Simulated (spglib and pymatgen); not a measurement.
TePb in Pnma

Space group Pnma (No. 62); a = 13.9341 Å, b = 4.6567 Å, c = 4.5875 Å, α = β = γ = 90.00°

| atom | site | symmetry | x | y | z |
|---|---|---|---|---|---|
| Te | 4c | .m. | 0.3703 | 0.2500 | 0.0582 |
| Pb | 4c | .m. | 0.1521 | 0.2500 | 0.0664 |

How many optical modes are there at Γ, of which symmetry, and which show in IR and Raman spectra?

Point group mmm, 8 atoms in the primitive cell, 24 modes. Γ = 4Ag + 2B1g + 4B2g + 2B3g + 2Au + 4B1u + 2B2u + 4B3u. Acoustic: B1u + B2u + B3u. IR active: 3B1u + B2u + 3B3u. Raman active: 4Ag + 2B1g + 4B2g + 2B3g. Silent: 2Au. (Labels as in phonopy's character tables, standard setting.)

Coordinates from mp-1079574 of the Materials Project (computed, not measured). (spglib and pymatgen; tolerance 0.01 Å.)
